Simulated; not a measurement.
Data:

MgO in space group P6_3/mmc (No. 194; Mg on 2c, O on 2d), a = b = 3.4943 Å, c = 4.1951 Å, α = β = 90.00°, γ = 120.00°.

This is the PBEsol-relaxed structure.

All from plane-wave PAW PBEsol, unless another level is named. Give the Born charges (a third of the trace).

Mg +1.85, O -1.85 e.

Predict the electronic dielectric constant ε∞ (DFPT).

3.05 (xx = yy), 3.07 (zz).

Next, the static dielectric constant ε0 (ions relaxed, cell fixed)?

6.05 (xx = yy), 9.79 (zz).

The first step of the workflow began from a Materials Project structure, measured or hypothetical; the Crystallography Open Database copy checked does not list it. It is not the phase usual at ambient conditions (space group No. 225). The PBEsol relaxation kept the symmetry of its start; phonons on a q-mesh show no instability.

Potentials: the earlier of the program's two PAW sets. The files were generated under PBE; for other functionals the program regenerates the frozen cores, and for LDA and PBEsol the local potential too.
